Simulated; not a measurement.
Nb₄CoS₈:
```xyz
26
Lattice="6.6937 0.0000 0.0000 -3.3468 5.7969 0.0000 0.0000 0.0000 11.9751" Properties=species:S:1:pos:R:3 pbc="T T T"
Nb     1.7435     2.8580     8.9813
Nb     1.6033     2.9389     2.9938
Nb    -1.6033     2.9389     2.9938
Nb     4.9502     2.8580     8.9813
Nb     3.3468     0.0809     8.9813
Nb     0.0000     5.7160     2.9938
Nb     0.0000     0.0000     8.9813
Nb     0.0000     0.0000     2.9938
Co     0.0000     0.0000     5.9876
Co     0.0000     0.0000     0.0000
S     -1.6735     4.8308     7.4364
S      5.0204     0.9661     4.5387
S      1.6733     0.9661     1.4489
S      1.6735     4.8308    10.5262
S      0.0000     1.9322     7.4364
S      3.3468     3.8647     4.5387
S      5.0204     0.9661     1.4489
S     -1.6735     4.8308    10.5262
S      1.6735     4.8308     7.4364
S      1.6733     0.9661     4.5387
S      3.3468     3.8647     1.4489
S      0.0000     1.9322    10.5262
S      3.3468     1.9323     7.3849
S      0.0000     3.8646     4.5902
S      0.0000     3.8646     1.3974
S      3.3468     1.9323    10.5777
```
The run is spin-polarised; directions of the spins, atom by atom: 0 0 0 0 0 0 0 0 ↑ ↓ 0 0 0 0 0 0 0 0 0 0 0 0 0 0 0 0.

Relaxed with r²SCAN. Special points in fractions of this cell's reciprocal vectors: Γ (0.000, 0.000, 0.000); M (0.500, 0.000, 0.000); K (0.333, 0.333, 0.000); A (0.000, 0.000, 0.500); L (0.500, 0.000, 0.500); H (0.333, 0.333, 0.500).

Question: List the band energies nearest the Fermi level at these points for the unnamed program at the r²SCAN level (PAW).

Answer: In eV from the Fermi level; about four levels below and three above (degenerate sets whole), none deeper than 8.9 eV; points with the same levels are listed once.

| k | below | above |
|---|---|---|
| Γ ↑ | -0.68 -0.68 -0.16 -0.16 -0.02 | 1.04 1.22 1.60 1.60 |
| M ↑ | -0.36 -0.18 -0.17 -0.16 | 0.19 0.52 1.39 |
| K ↑ | -0.36 -0.36 -0.34 -0.34 | 0.40 0.40 0.43 |
| A ↑ | -0.55 -0.55 -0.30 -0.14 -0.14 | 0.40 0.99 1.23 |
| L ↑ | -0.37 -0.37 -0.23 -0.18 -0.12 | 0.23 0.59 1.35 |
| H ↑ | -0.42 -0.42 -0.33 -0.33 | 0.38 0.38 0.51 |

Space group P6_3/mmc. The workflow started from a Materials Project entry (that database holds measured and hypothetical structures alike); the Crystallography Open Database copy checked does not list it. Whether it is the stable phase at ambient conditions was not checked. The r²SCAN relaxation kept the symmetry of its start, as lowered by the spin order; whether a distortion lowers the energy is not shown. The final state is antiferromagnetic, chosen from 2 collinear starts compared on coarse meshes (ties went to the first, and starts can fall back to one state), not a proven ground state. Other orbital occupations within this spin state were not tried. No Hubbard U is applied. The compound may be a true metal, but semilocal functionals without U, or a wrong spin order, can also close a gap. Point labels and valley counts follow the cell and symmetry of the run, lower than the named group. Scalar-relativistic: spin–orbit coupling is off unless named, which matters more the heavier the elements.

Potentials: the later of the program's two PAW sets.
